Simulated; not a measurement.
Ti₂COS:
```yaml
crystal:
  lattice:
    - [3.10630, 0.00000, 0.00000]
    - [-1.55315, 2.69013, 0.00000]
    - [0.00000, 0.00000, 36.00000]
  atoms:
    - { symbol: O, position: [0.00000, 0.00000, 0.43084] }
    - { symbol: Ti, position: [0.33333, 0.66667, 0.45498] }
    - { symbol: C, position: [0.66667, 0.33333, 0.49179] }
    - { symbol: Ti, position: [0.00000, 0.00000, 0.52487] }
    - { symbol: S, position: [0.33333, 0.66667, 0.56916] }
```
Free-standing layer in the xy plane with vacuum along z and no interaction between images.

Relaxed with PBE.

**Question.** All from DFT-PBE with PAW potentials, unless another level is named. Give the dynamical stability at Γ.

**Answer.** no clearly imaginary mode.

**Question.** Next, the highest zone-centre frequency?

**Answer.** 669 cm⁻¹.

Space group P3m1 (Janus MXene-type). The layer was typed in or built on a layer type; whether it exists free-standing was not checked. The cell was relaxed with PBE under the symmetry of its start. The run is not spin-polarised. Without spin polarisation and U, an open-shell compound can come out a false metal. As this level gives no gap, phonon frequencies hold no LO–TO term and depend on the k-mesh and smearing (Fermi–Dirac, 0.1 eV here).

Potentials: the later of the program's two PAW sets.
